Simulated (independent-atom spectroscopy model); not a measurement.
Calculated for a thin film: kinematic factor at the mean atomic weight, Rutherford cross section in the laboratory frame with L'Ecuyer screening, area = atoms × cross section. Energy loss, isotope splitting and nuclear resonances are left out, resolution is ideal, and atoms about as light as the ion give no peak. Conditions: 2 MeV ⁴He ions, scattering angle 160°.

Question: Which composition gives this spectrum?

```csv
energy (keV),relative intensity
872,17.7
1343,33.7
1668,64.7
1728,100.0
```

In this model the signal per atom, relative to the largest, is 0.0355 for the peak at 872, 0.169 for the peak at 1343, 0.647 for the peak at 1668, 1.00 for the peak at 1728.

A. K₂Rb₃Pd₃F₅
B. K₂Rb₃PdF₄
C. KRb₂PdF₆
D. K₂RbPdF₅

Answer: D. Assignments: 872 F, 1343 K, 1668 Rb, 1728 Pd. Intensity over signal per atom gives F 17.7/0.0355 ≈ 500, K 33.7/0.169 ≈ 200, Rb 64.7/0.647 ≈ 100, Pd 100.0/1.00 ≈ 100, in the ratio 5 : 2 : 1 : 1.
